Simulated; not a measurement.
TaC (rock salt, space group No. 225) at seven volumes, DFT-PBEsol with PAW potentials, scaled uniformly. One row is withheld.

```csv
V (Å³/atom),P (GPa)
9.953,39.62
10.281,24.31
10.609,11.22
10.937,0.02
11.266,-9.56
11.594,?
11.922,-24.78
```

Question: Fit the shown pressures and predict the withheld one.

Answer: Third-order Birch–Murnaghan: P = (3/2)B₀(x^(7/2) − x^(5/2))[1 + (3/4)(B′ − 4)(x − 1)] with x = (V₀/V)^(2/3). Least squares on the six rows gives V₀ = 10.938 Å³/atom, B₀ = 344.4 GPa, B′ = 4.19. At V = 11.594, x = 0.9619 and P = -17.76 GPa. The run itself gave -17.77 GPa.

Space group Fm-3m (rock salt). The cell was relaxed with PBEsol under the symmetry of its start. The run is not spin-polarised. Scalar-relativistic: spin–orbit coupling is off unless named, which matters more the heavier the elements.

Potentials: the earlier of the program's two PAW sets. The files were generated under PBE; for other functionals the program regenerates the frozen cores, and for LDA and PBEsol the local potential too.
